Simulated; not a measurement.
Data:

CsCaBr3:
```yaml
crystal:
  lattice:
    - [5.70826, 0.00000, 0.00000]
    - [0.00000, 5.70826, 0.00000]
    - [0.00000, 0.00000, 5.70826]
  atoms:
    - { symbol: Cs, position: [0.00000, 0.00000, 0.00000] }
    - { symbol: Ca, position: [0.50000, 0.50000, 0.50000] }
    - { symbol: Br, position: [0.50000, 0.00000, 0.50000] }
    - { symbol: Br, position: [0.00000, 0.50000, 0.50000] }
    - { symbol: Br, position: [0.50000, 0.50000, 0.00000] }
```

This is the r²SCAN-relaxed structure.

All from DFT-r²SCAN with PAW potentials, unless another level is named. Give the electronic dielectric constant ε∞ (DFPT).

2.87.

What about the static dielectric constant ε0 (ions relaxed, cell fixed)?

10.3.

And the Bader charges?

Cs +0.88, Ca +1.56, Br -0.82 e.

Next, the Born charges (a third of the trace)?

Cs +1.31, Ca +2.44, Br -1.25 e.

Space group Pm-3m (cubic perovskite). The workflow started from a Materials Project entry (that database holds measured and hypothetical structures alike); the Crystallography Open Database copy checked does not list it. Its standing as an ambient phase is unchecked. Symmetry was held in the r²SCAN relaxation; phonons on a q-mesh show weakly imaginary modes. Scalar-relativistic: spin–orbit coupling is off unless named, which matters more the heavier the elements.

Potentials: the later of the program's two PAW sets.
